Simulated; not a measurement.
Ag2S (space group Cmcm)

```
CELL_PARAMETERS angstrom
      2.32723    -3.46453     0.00000
      2.32723     3.46453     0.00000
      0.00000     0.00000     7.20774
ATOMIC_POSITIONS crystal
  Ag 0.50000 0.50000 0.50000
  Ag 0.10734 0.89266 0.25000
  Ag 0.89266 0.10734 0.75000
  Ag 0.50000 0.50000 0.00000
  S  0.27285 0.72715 0.75000
  S  0.72715 0.27285 0.25000
```

The slice is a (110) plane (indices of the conventional cell) through the point (0.273, 0.727, 0.750) (fractional), spanned by u = [100] and v = [001] in vectors of this cell: u (4.17 Å) and v (7.21 Å, at 90° to u). It covers one period; positions are fractions (u, v).

All values below come from PBEsol (plane waves to 420 eV, PAW, scalar-relativistic). k mesh 9×9×5. Inside the PAW spheres the values are not all-electron values, and peaks at nuclei hang on which shells count as valence. Ag2S was relaxed with its symmetry unable to fall. The relaxation of Ag2S began in Cm and ended in this group. This structure of Ag2S comes from the Materials Project and wasn't matched to a measured cell, so whether it has been observed is unchecked; the measured ambient cells at hand have space group No. 14.

Three fields on this plane, each scaled to ten steps between its own extremes (0 low, 9 high; the total valence density on a logarithmic scale, the potential cut 8 eV below its top; x marks points blanked near nuclei; v = 0 in the bottom row):

Map A
```
|xxx2677883xx|
|xx045678970x|
|233213689974|
|851xx0479999|
|850xxx379999|
|861xx0478889|
|775324665556|
|688777640xx1|
|47999860xxxx|
|27999850xxxx|
|47999860xxxx|
|688777640xx1|
|775324665556|
|861xx0478889|
|850xxx379999|
|851xx0479999|
|233213689974|
|xx045678970x|
|xxx2677883xx|
|xxx0677871xx|
```

Map B
```
|xxx8543348xx|
|xx976432359x|
|888876421257|
|468xx9630013|
|258xxx631001|
|247xx9632111|
|235776445553|
|422334469xx7|
|63111258xxxx|
|73101259xxxx|
|63111258xxxx|
|422334469xx7|
|235776445553|
|247xx9632111|
|258xxx631001|
|468xx9630013|
|888876421257|
|xx976432359x|
|xxx8543348xx|
|xxx9543358xx|
```

Map C
```
|xxx7310029xx|
|xx941100169x|
|973111100268|
|321xx2110013|
|112xxx210000|
|012xx2110000|
|001221111111|
|100010112xx2|
|21000011xxxx|
|21000012xxxx|
|21000011xxxx|
|100010112xx2|
|001221111111|
|012xx2110000|
|112xxx210000|
|321xx2110013|
|973111100268|
|xx941100169x|
|xxx7310029xx|
|xxx8310039xx|
```

### Question
Assign the maps to these fields: electron localisation function (ELF); valence electron density; electrostatic potential energy of an electron, from the cell's mean.

### Answer
A is the electrostatic potential energy of an electron, from the cell's mean; B is the valence electron density; C is the electron localisation function (ELF).
